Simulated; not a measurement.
## zincblende-structured AcC

Method: PBEsol, scalar-relativistic; no spin polarisation; PAW, 600 eV, 10×10×10 k-mesh, Gaussian smearing of 0.05 eV; PAW files: the program's generated set soft_2.

```
Ac C
1.0
     0.00000    2.97292    2.97292
     2.97292    0.00000    2.97292
     2.97292    2.97292    0.00000
Ac C
1 1
Cartesian
  0.0000 0.0000 0.0000
  1.4865 1.4865 1.4865
```

The start was a prototype's sites filled with these elements, not a measured cell.

Q: Which orbitals carry the states at the Fermi level, and how many states are there?

A: Within 0.1 eV of it: C 2p 62 %, Ac 6d 22 %, Ac 5f 9 % (shares among the projected shells). The density of states at the Fermi level is about 2 states/eV per cell, averaged over 0.3 eV.

Density of states (tetrahedra, averaged over 0.5 eV; states/eV per cell of 2 atoms; energy in eV from the Fermi level; projections on Löwdin-orthogonalised atomic orbitals, summed over sites):

| E | total | Ac 6d | C 2p | Ac 5f | C 2s | Ac 7s |
| --- | --- | --- | --- | --- | --- | --- |
| -7.60 | 0.93 | 0.14 | 0.01 | 0.05 | 0.50 | 0.10 |
| -7.10 | 2.46 | 0.53 | 0.01 | 0.10 | 1.33 | 0.08 |
| -6.60 | 0.32 | 0.07 | 0.00 | 0.01 | 0.17 | 0.00 |
| -6.10 | 0.00 | 0.00 | 0.00 | 0.00 | 0.00 | 0.00 |
| -5.60 | 0.00 | 0.00 | 0.00 | 0.00 | 0.00 | 0.00 |
| -5.10 | 0.00 | 0.00 | 0.00 | 0.00 | 0.00 | 0.00 |
| -4.60 | 0.00 | 0.00 | 0.00 | 0.00 | 0.00 | 0.00 |
| -4.10 | 0.00 | 0.00 | 0.00 | 0.00 | 0.00 | 0.00 |
| -3.60 | 0.00 | 0.00 | 0.00 | 0.00 | 0.00 | 0.00 |
| -3.10 | 0.00 | 0.00 | 0.00 | 0.00 | 0.00 | 0.00 |
| -2.60 | 0.00 | 0.00 | 0.00 | 0.00 | 0.00 | 0.00 |
| -2.10 | 0.82 | 0.32 | 0.37 | 0.02 | 0.00 | 0.08 |
| -1.60 | 1.63 | 0.54 | 0.78 | 0.07 | 0.01 | 0.16 |
| -1.10 | 2.33 | 0.74 | 1.26 | 0.13 | 0.02 | 0.11 |
| -0.60 | 3.43 | 1.10 | 1.92 | 0.17 | 0.01 | 0.05 |
| -0.10 | 2.30 | 0.52 | 1.40 | 0.17 | 0.01 | 0.05 |
| 0.40 | 1.46 | 0.26 | 0.96 | 0.15 | 0.00 | 0.01 |
| 0.90 | 0.05 | 0.00 | 0.03 | 0.01 | 0.00 | 0.00 |
| 1.40 | 0.05 | 0.00 | 0.00 | 0.02 | 0.01 | 0.02 |
| 1.90 | 0.65 | 0.38 | 0.05 | 0.09 | 0.03 | 0.06 |
| 2.40 | 2.26 | 1.20 | 0.26 | 0.41 | 0.05 | 0.19 |
| 2.90 | 1.05 | 0.36 | 0.17 | 0.32 | 0.03 | 0.13 |
| 3.40 | 0.82 | 0.51 | 0.07 | 0.16 | 0.02 | 0.04 |
| 3.90 | 2.97 | 1.58 | 0.58 | 0.66 | 0.02 | 0.05 |
| 4.40 | 1.56 | 0.79 | 0.14 | 0.54 | 0.01 | 0.01 |
| 4.90 | 2.02 | 0.92 | 0.13 | 0.87 | 0.01 | 0.02 |
| 5.40 | 2.22 | 0.67 | 0.07 | 1.33 | 0.02 | 0.05 |
| 5.90 | 2.46 | 0.43 | 0.07 | 1.80 | 0.02 | 0.06 |

With 25 valence electrons in the calculation's cell and no magnetic order, the bands, two electrons each, can't all be full or empty: band theory demands a metal.

Scalar-relativistic only: spin–orbit splittings of the heavy atoms' levels are missing. Spin polarisation wasn't tried.

Time and hardware: a run of the PBEsol single point behind this (2 atoms in its input) took 13 s on 4 threads of Arm Neoverse V2. Launch command: `dft run input.yaml --threads 4 --pin off --max-ram 4096MiB --backend cpu --events-out ev --progress --plain --runs-dir out`. The host was shared, so the time is rough. The program was a development build.
